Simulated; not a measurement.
With PBE in a plane-wave PAW code, InSbO4 in the tetragonal phase (I-4; In on 2d, Sb on 2a, O on 8g) relaxes to a = 5.892 Å, c = 8.103 Å. In has 4 nearest neighbours from 2.06 Å (tetrahedral); Sb has 4 nearest neighbours from 1.90 Å (tetrahedral); O has 2 nearest neighbours from 1.90 Å (bent). Its formation energy from the elements is -1159 meV/atom, with no fitted shifts.

The Kohn–Sham gap is 2.26 eV (indirect). The valence maximum lies at N and the conduction minimum at Γ. The electron mass is 0.49, 0.57, 0.57 mₑ (principal values).

The start of the workflow was typed in or built on a structure type; neither database checked (COD, Materials Project) lists it. Whether it is the stable phase at ambient conditions was not checked. Symmetry was held in the PBE relaxation; whether a distortion lowers the energy is not shown. The volume moved by 28 % from the start of the relaxation. The references are the lowest solids computed at this level, not always the standard phases (solids in place of the gases). Scalar-relativistic: spin–orbit coupling is off unless named, which matters more the heavier the elements.

Potentials: the earlier of the program's two PAW sets.
